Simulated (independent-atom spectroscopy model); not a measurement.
## X-ray reflectivity of MgF₂ / MgO

Simulated: specular X-ray reflectivity by Parratt recursion with Névot-Croce roughness and Henke factors; no beam divergence or background; θ is the grazing angle of incidence, not 2θ. Photon energy 8047.8 eV; layers from the top.

```
layer  density (g/cm³)  thickness (nm)  roughness of its top (nm)
 MgF₂             2.95            3.73                       0.51
  MgO             3.58       substrate                       0.39
```

(θ (°), log₁₀ R): (0.100, 0.00), (0.150, -0.01), (0.200, -0.01), (0.250, -0.02), (0.300, -0.82), (0.350, -1.43), (0.400, -1.86), (0.450, -2.22), (0.500, -2.54), (0.550, -2.81), (0.600, -3.04), (0.650, -3.21), (0.700, -3.34), (0.750, -3.43), (0.800, -3.49), (0.850, -3.55), (0.900, -3.60), (0.950, -3.65), (1.000, -3.71), (1.050, -3.78), (1.100, -3.86), (1.150, -3.94), (1.200, -4.03), (1.250, -4.13), (1.300, -4.25), (1.350, -4.37), (1.400, -4.50), (1.450, -4.64), (1.500, -4.80), (1.550, -4.96), (1.600, -5.14), (1.650, -5.32), (1.700, -5.50), (1.750, -5.66), (1.800, -5.78), (1.850, -5.84), (1.900, -5.86), (1.950, -5.86), (2.000, -5.84), (2.050, -5.83)

The reflectivity stays below one half from 0.3° on. Away from its ends the grid shows 1 minimum deeper than 0.02 in log₁₀ R, and log₁₀ R is -5.8 at 2.05°.
